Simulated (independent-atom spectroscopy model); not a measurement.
## X-ray reflectivity of LiNbO₃ / Ta / SrTiO₃

Calculated: specular X-ray reflectivity by Parratt recursion with Névot-Croce roughness and Henke factors; no beam divergence or background; θ is the grazing angle of incidence, not 2θ. Photon energy 6930.3 eV; layers from the top.

```csv
layer,density (g/cm³),thickness (nm),roughness of its top (nm)
LiNbO₃,4.04,5.99,0.12
Ta,15.22,12.2,0.3
SrTiO₃,5.12,substrate,0.41
```

```
θ (°)  log₁₀ R
  0.1    -0.01
 0.15    -0.02
  0.2    -0.03
 0.25    -0.04
  0.3    -0.05
 0.35    -0.07
  0.4    -0.10
 0.45    -0.15
  0.5    -0.24
 0.55    -0.41
  0.6    -0.68
 0.65    -1.10
  0.7    -1.85
 0.75    -1.85
  0.8    -1.46
 0.85    -1.40
  0.9    -1.58
 0.95    -2.01
    1    -2.60
 1.05    -2.46
  1.1    -2.22
 1.15    -2.23
  1.2    -2.44
 1.25    -2.80
  1.3    -3.28
 1.35    -3.80
  1.4    -5.19
 1.45    -3.94
  1.5    -3.21
 1.55    -2.90
  1.6    -2.81
 1.65    -2.91
  1.7    -3.18
 1.75    -3.61
  1.8    -3.65
 1.85    -3.36
  1.9    -3.25
 1.95    -3.31
    2    -3.56
 2.05    -4.03
```

The reflectivity stays below one half from 0.55° on. Away from its ends the grid shows 4 minima deeper than 0.02 in log₁₀ R, and log₁₀ R is -4.0 at 2.05°.
